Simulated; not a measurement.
Task: RuS₂ in space group Pa-3 (No. 205; Ru on 4a, S on 8c) is relaxed with plane-wave PAW PBE. What lattice parameters of the conventional cell result?

Result: a = 5.649 Å.

Task: Give the free coordinates with the occupied sites.

Result: In one choice of origin and axes:

```json
[
 {"atom": "Ru", "site": "4a", "symmetry": ".-3.", "x": "0.0000", "y": "0.0000", "z": "0.0000"},
 {"atom": "S", "site": "8c", "symmetry": ".3.", "x": "0.3867", "y": "0.3867", "z": "0.3867"}
]
```

Task: Is it a metal or does it have a gap at this level?

Result: A gap of 0.57 eV, indirect.

The cell was relaxed with PBE under the symmetry of its start. The run is not spin-polarised. Spin–orbit coupling is left out wherever it is not named.

Potentials: the earlier of the program's two PAW sets.
